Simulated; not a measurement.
## Co3Ge2 and its competing phases

Computed with DFT PBE, scalar-relativistic, plane waves, PAW. Settings: cutoff 420 eV, Γ-centred meshes spaced at most about 0.3 Å⁻¹, and about 0.25 Å⁻¹ or finer for metals (2π included), Gaussian smearing. Spin is collinear in cells that carry moments; the others ran without spin or lost their moments.

The zero of energy is the elements' standard structures at the same level; no fitted shifts are applied.

All energies are static (0 K, no zero-point motion). The magnetic state reached may not be the lowest.

The competitors are the elements and 6 reference phases of this chemical system (from databases or known types: Co2Ge, Co3Ge2, Co4Ge, CoGe, CoGe2, CoGe3), relaxed at the same level; other known phases may be missing.

The candidate was reached from: random cell.

```cif
data_structure
_symmetry_space_group_name_H-M 'P 1'
_symmetry_Int_Tables_number 1
_cell_length_a 4.3380
_cell_length_b 4.3380
_cell_length_c 5.1336
_cell_angle_alpha 90.000
_cell_angle_beta 90.000
_cell_angle_gamma 90.000
_cell_volume 96.61
loop_
_atom_site_label
_atom_site_type_symbol
_atom_site_fract_x
_atom_site_fract_y
_atom_site_fract_z
_atom_site_occupancy
Ge1 Ge 0.00000 0.00000 0.24589 1
Ge2 Ge 0.00000 0.00000 0.75411 1
Co1 Co 0.00000 0.50000 0.50000 1
Co2 Co 0.50000 0.00000 0.50000 1
Co3 Co 0.50000 0.50000 0.50000 1
```

The lowest competing mixture at this composition:

```
phase    space group             source  share of atoms  ΔE_f (eV/atom)
   Co              -            element          0.2000         -0.0005
 CoGe  C2/m (No. 12)  Materials Project          0.8000          -0.205
```

The lowest database cell of Co (-0.0005) lies slightly below the reference, hence the non-zero entry.

**Question.** What are the hull's energy here, the candidate's formation energy and its margin?

**Answer.** The hull lies at -0.164 eV/atom, the weighted sum of the last column. The candidate has 0.684 eV/atom, which is 0.85 eV/atom above it. The candidate matches no cell in the subsets of the Crystallography Open Database and the Materials Project at hand. The margin is far too high for a likely synthesis. It holds Ge–Ge chains (shortest 2.52 Å). It carries parallel moments up to 1.6 μB.
